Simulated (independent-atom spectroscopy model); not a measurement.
Peak areas are calculated for a homogeneous solid (computed cross sections, dipole angular factors, TPP-2M paths, tabulated binding energies of the elements, no chemical shifts). The TPP-2M gap parameter is set to 0, which shortens the paths if the solid is an insulator. Listed are full shells bound by more than 14 eV, with kinetic energy above 150 eV and area above 1 % of the strongest (a doublet is listed only if both partners pass the cuts on binding and kinetic energy, and then whole if its stronger partner passes 1 %); Auger lines and the 2s levels of N, O and F are left out, and shallow levels are bands in real solids. Conditions: photon energy 1486.7 eV, 54.7° between source and analyser; density 9.699 g/cm³.

**Question.** Which composition gives this spectrum?

```csv
binding energy (eV),relative intensity
24.1,7.7
30.3,3.7
52.0,3.9
66.2,18.5
68.0,9.6
110.8,11.1
182.4,96.9
191.2,66.9
339.7,50.7
388.7,21.2
480.5,17.1
852.7,100.0
870.0,50.7
1008.6,30.4
```

In this model the signal per atom, relative to the largest, is 0.969 for the peak at 182.4, 1.00 for the peak at 852.7.

A. Yb₂Ni₇
B. YbNi₅
C. YbNi₃
D. YbNi

**Answer.** D. Assignments: 24.1 Yb 5p3/2, 30.3 Yb 5p1/2, 52.0 Yb 5s, 66.2 Ni 3p3/2, 68.0 Ni 3p1/2, 110.8 Ni 3s, 182.4 Yb 4d5/2, 191.2 Yb 4d3/2, 339.7 Yb 4p3/2, 388.7 Yb 4p1/2, 480.5 Yb 4s, 852.7 Ni 2p3/2, 870.0 Ni 2p1/2, 1008.6 Ni 2s. Intensity over signal per atom gives Yb 96.9/0.969 ≈ 100, Ni 100.0/1.00 ≈ 100, in the ratio 1 : 1.
